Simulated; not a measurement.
One crystal and one scan (energy over volume and axial ratio) at two levels, PBE (plane waves to 420 eV, PAW, scalar-relativistic) and r2SCAN (plane waves to 500 eV, PAW, scalar-relativistic), each from its own relaxed cell and on its own mesh. The cell shown is that of PBE.

Mg2Si (antifluorite type, space group Fm-3m)

```xyz
3
Lattice="0.0000 3.1824 3.1824 3.1824 0.0000 3.1824 3.1824 3.1824 0.0000" Properties=species:S:1:pos:R:3 pbc="T T T"
Si     0.0000     0.0000     0.0000
Mg     1.5912     1.5912     1.5912
Mg     4.7736     4.7736     4.7736
```

Grid over V/V₀ and (c/a)/(c/a)₀, subscript 0 meaning the relaxed cell; the conventional c axis lies along z; no internal relaxation.

The energy includes the smearing's −TS. Mg2Si was relaxed with its symmetry unable to fall. As the smearing reaches across the gap at some points, the response to shear is sensitive to the k mesh, so small differences along c/a are uncertain. Percentages come from the unrounded values. Both scans cover V/V₀ from 0.960 to 1.040 and (c/a)/(c/a)₀ from 0.920 to 1.080.

| quantity | PBE | r2SCAN | PBE − r2SCAN |
|---|---|---|---|
| Lattice constant a (Å) | 6.365 | 6.338 | +0.027 (+0.4 %) |
| Shear modulus C′ = (C11 − C12)/2 (fit, atoms clamped) (GPa) | 46 | 53 | -7 (-12 %) |

PBE gives the higher value for: lattice constant a. PBE gives the lower value for: shear modulus C′.

(A scan under strain: stresses follow from slopes of the energy per volume, elastic moduli from its curvatures.)
